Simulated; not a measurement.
MgS (rock salt), relaxed and computed with several functionals (plane waves, PAW).

```
functional  a (Å)  gap (eV)  ΔH_f (eV/atom)  B₀ by P(V) fit (GPa)  K_Hill (GPa)  G_Hill (GPa)    ε∞    ε0  highest Γ mode, no LO–TO term (cm⁻¹)  electron conductivity mass (mₑ)  Θ_D (K)
----------  -----  --------  --------------  --------------------  ------------  ------------  ----  ----  ------------------------------------  -------------------------------  -------
r²SCAN      5.203      3.46           -1.68                  79.8          79.8          57.5  4.90  14.5                                   237                             0.35      588
LDA         5.129      2.65           -1.54                  83.2          83.3          58.3  5.59  14.3                                   252                             0.34      589
PBE             ?         ?               ?                     ?             ?             ?     ?     ?                                     ?                                ?        ?
```

Task: Some entries are withheld; supply them.

Result: 
- PBE, a (Å): 5.230
- PBE, gap (eV): 2.76
- PBE, ΔH_f (eV/atom): -1.44
- PBE, B₀ by P(V) fit (GPa): 73.9
- PBE, K_Hill (GPa): 74.0
- PBE, G_Hill (GPa): 51.7
- PBE, ε∞: 5.41
- PBE, ε0: 16.4
- PBE, highest Γ mode, no LO–TO term (cm⁻¹): 224
- PBE, electron conductivity mass (mₑ): 0.34
- PBE, Θ_D (K): 560

All cells were relaxed under the symmetry of their starts (and spin orders); stability against distortions was not tested throughout.

Potentials: the later of the program's two PAW sets.

The program is a plane-wave DFT code.

Formation energies count from the lowest solids of the elements computed at the same level, not from gases.
